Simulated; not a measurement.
Input file for the program:

Input:
```yaml
crystal:
  lattice:
    - [2.0068336409, 1.1586459428, 7.5316431833]
    - [-2.0068336409, 1.1586459428, 7.5316431833]
    - [0.0, -2.3172918856, 7.5316431833]
  atoms:
    - { symbol: Ho, position: [0.5, 0.5, 0.5], spin: 3.76 }
    - { symbol: S, position: [0.230594865, 0.230594865, 0.230594865], spin: 0.1 }
    - { symbol: S, position: [0.769405135, 0.769405135, 0.769405135], spin: 0.1 }
    - { symbol: Rb, position: [0.0, 0.0, 0.0], spin: 0.0 }
kpoints:
  mp_grid: { grid: [8, 8, 8] }
basis: { xc_grid: 2 }
hamiltonian:
  xc: pbesol
  pseudopotentials: { kind: paw }
magnetization: { spin_polarized: true }
scf:
  occupations: { method: gaussian, width: 0.02 }
checkpoint: { read: static.run }
output: { write_density: true, elf: true, volumetric_format: npy }
```

Output (shortened):

```
WARN checkpoint.read: basis.fft_grid_basis: the saved state records [[1, 0, -1], [0, 1, -1], [0, 0, 1]] …
Pseudopotential: Ho, paw, valence charge 21
Pseudopotential: S, paw, valence charge 6
Pseudopotential: Rb, paw, valence charge 9
Functional definition: PBEsol
Crystal: 4 atoms, lattice volume = 105.076 Å³
Basis set: ecut = 420 eV, 2053 PW (Γ), FFT grids on a1−a3, a2−a3, a3, exchange–correlation on 54×54×108 points (8 copies of the dense FFT grid, shifted against one another)
Bands: 28, of which v1, the nominal top of the filled ones, is band 21 counted from 1 (20 counted from 0)
Symmetry: 12 space group operations
Space group: R-3m (ITA 166), of the structure as read, at distance tolerance 4.7e-5 Å
k-points: 65 of 512
Stability of the state it starts from, as read at its close in the collinear treatment …
Starting moments: Σ|m| = 3.96 μB on 3 of 4 sites; this step starts from the density that it was given
iter 1 solved again at ethr=1.49e-7 eV; its pass at ethr=3.10e-3 eV (dr2=6.24e-5 eV) is discarded
SCF iter   1: F=—  HF=-16201.836685 eV  |F-HF|=—  |Δ(HF+E_count)|=         —  Δρ=2.81e-6 (↑1.10e-6 ↓2.81e-6)  dr2=1.49e-8  dr2_m=9.52e-10  M=4.000 μB ∫|m|=4.010 μB  β_m=0.30  ethr=1.49e-7  ⟨swp⟩=4.0  Hψ=28335  notcnv=0
preconditioner: auto → Resta (q_TF=auto, 2.342 Å⁻¹)
spin=Collinear: Resta preconditioning applied to the charge; magnetization (m = ρ↑ − ρ↓) channel mixes plain (no charge-response kernel on spin).
SCF iter   2: F=-16201.836685 eV  HF=-16201.836685 eV  |F-HF|=4.98e-8  |Δ(HF+E_count)|=   6.18e-8  Δρ=4.95e-6 (↑9.54e-7 ↓4.95e-6)  dr2=3.70e-8  dr2_m=3.98e-9  M=4.000 μB ∫|m|=4.010 μB  ethr=3.56e-11  ⟨swp⟩=6.4  Hψ=15761  notcnv=0
SCF 1 converged in 2 iterations: F = -16201.836685 eV  dr2 = 3.70e-8
Crystal: 4 atoms, lattice volume = 105.076 Å³
Symmetry: 6 space group operations
k-points: 90 of 512
iter 1 solved again at ethr=8.79e-11 eV; its pass at ethr=2.38e-6 eV (dr2=3.69e-8 eV) is discarded
SCF iter   1: F=—  HF=-16201.836685 eV  |F-HF|=—  |Δ(HF+E_count)|=         —  Δρ=4.95e-6 (↑9.50e-7 ↓4.95e-6)  dr2=3.69e-8  dr2_m=3.99e-9  M=4.000 μB ∫|m|=4.010 μB  ethr=8.79e-11  ⟨swp⟩=1.0  Hψ=28830  notcnv=0
preconditioner: auto → Resta (q_TF=auto, 2.342 Å⁻¹)
spin=Collinear: Resta preconditioning applied to the charge; magnetization (m = ρ↑ − ρ↓) channel mixes plain (no charge-response kernel on spin).
SCF iter   2: F=—  HF=-16201.836720 eV  |F-HF|=—  |Δ(HF+E_count)|=   3.54e-5  Δρ=1.02e-4 (↑3.55e-5 ↓1.02e-4)  dr2=1.29e-5  dr2_m=2.78e-6  M=4.000 μB ∫|m|=4.010 μB  ethr=2.38e-6  ⟨swp⟩=1.6  Hψ=21743  notcnv=0
SCF iter   3: F=—  HF=-16201.836732 eV  |F-HF|=—  |Δ(HF+E_count)|=   1.19e-5  Δρ=1.76e-5 (↑1.61e-5 ↓1.76e-5)  dr2=9.14e-7  dr2_m=6.30e-8  M=4.000 μB ∫|m|=4.010 μB  ethr=9.19e-8  ⟨swp⟩=1.3  Hψ=14272  notcnv=0
SCF iter   4: F=-16201.836734 eV  HF=-16201.836734 eV  |F-HF|=6.51e-9  |Δ(HF+E_count)|=   1.59e-6  Δρ=2.44e-6 (↑1.51e-6 ↓2.44e-6)  dr2=1.10e-8  dr2_m=1.68e-9  M=4.000 μB ∫|m|=4.010 μB  ethr=2.38e-10  ⟨swp⟩=1.2  Hψ=14650  notcnv=0
an SCF along what the orbitals of the run's state read of its open shells (or to have them read …
this state was not tested for a lower state beside it, because too few of the mixer's solves of this state at the end of the SCF gave a reading for the test …
SCF converged after 2 iterations
Magnetization: 4.0000 μB (23.0000 up, 19.0000 down)
Absolute magnetization: 4.0023 μB (∫|ρ↑−ρ↓|, with the PAW one-centre terms)
Spin contamination: 0.0049 ħ² per cell (⟨S²⟩ above its minimum at these occupations)
Per-site moments (μB) at R_I (Å): [(3.7975872885477715, 1.1263808229140972), (0.05655525667885831, 1.1263808229140972), (0.056555256678859384, 1.1263808229140977), (0.0039421577775485455, 1.3530121474743662)]
Free energy (F): -16201.836685 eV
Harris-Foulkes:  -16201.836685 eV  (|F-HF|=4.98e-8)
Internal energy: -16201.836685 eV  (E = F + TS)
E sigma→0 (E₀):  -16201.836685 eV
Fermi energy:    7.207106 eV
--- Per-component energies (eV) ---
  E_band       = -127.913771
  E_kinetic    = 783.512686
  E_local      = -5888.907935  (includes V_loc(G=0)·N_el)
  E_nonlocal   = 849.974998
  E_hartree    = 2457.923157
  E_xc         = -519.168321
  E_vxc        = -539.564377  (∫ρ·V_xc dr)
  E_paw        = -10623.681849  (= ΣΔE_a)
  E_vpaw       = -248.792681  (= ΣTr[D̂ρ^β])
  E_aug_tail   = 0.000032  (compensation charges beyond the density's cutoff)
  E_ewald      = -3262.628113
  E_core_change = 1.138660  (= ΣΔE_core)
  E_smearing   =  0.000000  (= −TS)
  E_closure    = 0.000000  (closes the sum)
  Σ components = -16201.836685   (vs F -16201.836685, Δ=0.00e0)
  [band-id]    e_kinetic+e_local+e_nonlocal+2·e_hartree+e_vxc+e_vpaw+e_augmentation_tail = -127.930964   (vs E_band -127.913771, Δ=-1.72e-2)
--- Band table (eV; the first three rows and the last of 130) ---
  k-point 0 ↑: bands = ["-40.5892", "-18.9684", "-15.4964", "-15.3379", "-15.3379", "-4.6982", "-4.3229", "-2.8855", "-2.8855", "-2.4721", "3.7045", "3.7045", "3.7635", "3.7651", "3.8596", "4.7221", "4.7221", "4.7685", "5.1127", "5.1127", "6.6865", "6.9343", …
  k-point 1 ↑: bands = ["-40.5882", "-18.9601", "-15.4891", "-15.3696", "-15.3443", "-4.6126", "-4.2828", "-2.9602", "-2.9077", "-2.5385", "3.6930", "3.7116", "3.7714", "3.8615", "3.9480", "4.7169", "4.7300", "4.7350", "4.9916", "5.2068", "6.2672", "6.6809", …
  k-point 2 ↑: bands = ["-40.5860", "-18.9399", "-15.4725", "-15.4433", "-15.3596", "-4.4114", "-4.2060", "-3.0971", "-2.9607", "-2.6828", "3.6777", "3.7300", "3.7904", "3.8681", "4.2481", "4.6838", "4.7204", "4.7463", "4.7586", "5.3464", "5.3629", "6.3771", …
  k-point 64 ↓: bands = ["-38.9631", "-18.9661", "-14.3576", "-14.1719", "-14.1719", "-4.8937", "-3.7190", "-2.8825", "-2.8825", "-2.7332", "4.3634", "5.2739", "5.2739", "5.5163", "6.3457", "6.3457", "6.7419", "6.7419", "6.8123", "7.7602", "7.8441", "7.9789", …
```

Cost: about 70 core-seconds (a rough figure) on shared cores.

The workflow started from an entry of the Crystallography Open Database (COD, 293 K). Its standing as an ambient phase is unchecked. The PBEsol relaxation kept the symmetry of its start; whether a distortion lowers the energy is not shown. Spin order of the final state: ferromagnetic, the only order run, not a proven ground state. The cell computed holds one magnetic atom, so no antiferromagnetic order was within reach. The 4f shell is in the valence, and the state reached may lie above the lowest one. No Hubbard U is applied. Spin–orbit coupling is left out wherever it is not named.

Potentials: the later of the program's two PAW sets.

The program is a plane-wave DFT code.
